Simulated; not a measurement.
# PbAu2: pressure against volume

PbAu2, Fd-3m, a = 7.959 Å. The structure is a COD entry; whether it is the stable form wasn't checked. The program: PBEsol, PAW, 420 eV, Γ-centred 8×8×8 mesh on 6 atoms, Gaussian smearing 0.01 eV; no spin polarisation. Symmetry fixes shape and atoms, so the cell is only scaled; pressure is positive in compression.

| V (Å³/atom) | P (GPa) |
| --- | --- |
| 18.490 | ? |
| 19.120 | 12.65 |
| 19.750 | 7.45 |
| 20.381 | 3.37 |
| 21.011 | -0.04 |
| 21.641 | -2.96 |
| 22.272 | -5.35 |
| 23.112 | -7.88 |

Task: Take V0 = 21.011 Å³/atom, count pressures from its P0 = -0.04 GPa, fit the third-order Birch–Murnaghan form to the other rows, and predict the missing pressure.

Result: With the Eulerian strain f = ½[(V0/V)^(2/3) − 1] and y = (P − P0)/[3f(1 + 2f)^(5/2)], the form is the line y = B0 + 1.5 B0 (B0′ − 4) f. Rows (f, y): 0.03245, 111.4; 0.02106, 106.9; 0.01025, 105.4; -0.00975, 104.9; -0.01906, 102.3; -0.03078, 99.5. Means f = 0.0006950, y = 105.07; Σ(Δf)² = 0.003004, ΣΔfΔy = 0.4732; the slope is their ratio. y = 105.0 + 157.5 f GPa, so B0 = 105.0 GPa and B0′ = 4 + 2 × (157.5)/(3 × 105.0) = 5.00. At V = 18.490, f = 0.04447, y = 112.00 and P = 18.45 GPa. The run gave 18.96 GPa, so the fit is 0.51 GPa too low, 1.9 % of the span of the series, against an rms of 0.08 GPa on the fitted rows. The row lies outside the fitted range. 

Where the gap has closed, the smearing of 0.02 eV or less is narrow for a metal on this mesh. Spin–orbit coupling is left out, which can shift energies with elements as heavy as these.

Wall times with 6 atoms in the input, where recorded: PBEsol single point (7 runs), 1.6 to 12 s each on 1 to 2 threads; PBEsol cell relaxation, 62 s on one thread. They ran on AMD EPYC 9R45 (Zen 5) or Arm Neoverse V1. Launch command of the longest: `dft run input.yaml --threads 1 --pin off --max-ram 2560MiB --backend cpu --events-out ev --progress --plain --runs-dir out`. The times give a sense of scale, and aren't a controlled comparison. The hosts were shared with other jobs. The program was a development build.
